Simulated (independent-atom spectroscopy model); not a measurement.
ThPb₃: photoelectron survey

Material: ThPb₃, density 12.387 g/cm³ (from a cell in the Crystallography Open Database). Simulated survey. Each area is atoms × Dirac-Hartree-Slater cross section × dipole angular factor (unpolarised light) × TPP-2M mean free path, with flat transmission and tabulated elemental binding energies, so there are no chemical shifts. The TPP-2M gap parameter is set to 0, which shortens the paths if the solid is an insulator. Listed are full shells bound by more than 14 eV, with kinetic energy above 150 eV and area above 1 % of the strongest (a doublet is listed only if both partners pass the cuts on binding and kinetic energy, and then whole if its stronger partner passes 1 %); Auger lines and the 2s levels of N, O and F are left out, and shallow levels are bands in real solids.

Input settings:

```yaml
task: "xps"
elements: ["Th", "Pb"]
counts: [1, 3]
density: 12.387   # g/cm^3
photon_energy: 1486.7   # eV
source_analyser_angle: 45   # deg
valence_electrons: 16
tpp_gap_parameter: 0.0   # eV
```

Conditions: photon energy 1486.7 eV, 45° between source and analyser.

```csv
binding energy (eV),assignment,relative intensity
18.1,Pb 5d5/2,12.7
20.7,Pb 5d3/2,9.1
83.3,Pb 5p3/2,10.1
85.4,Th 5d5/2,8.2
92.5,Th 5d3/2,5.8
106.4,Pb 5p1/2,3.9
136.9,Pb 4f7/2,100.0
141.7,Pb 4f5/2,78.4
147.0,Pb 5s,3.8
182.0,Th 5p3/2,5.0
229.0,Th 5p1/2,1.6
290.0,Th 5s,1.5
333.1,Th 4f7/2,54.9
342.4,Th 4f5/2,42.9
412.2,Pb 4d5/2,85.5
434.3,Pb 4d3/2,58.5
643.5,Pb 4p3/2,34.7
675.2,Th 4d5/2,29.8
712.1,Th 4d3/2,19.8
761.9,Pb 4p1/2,10.3
891.8,Pb 4s,7.8
966.4,Th 4p3/2,10.3
1168.0,Th 4p1/2,1.9
1330.0,Th 4s,1.2
```

Q: How do the shares of the listed intensity compare with the atomic fractions?

A: Pb: 69.4 % of the intensity, 75.0 % of the atoms; Th: 30.6 % of the intensity, 25.0 % of the atoms. Subshell cross sections and mean free paths differ from peak to peak.
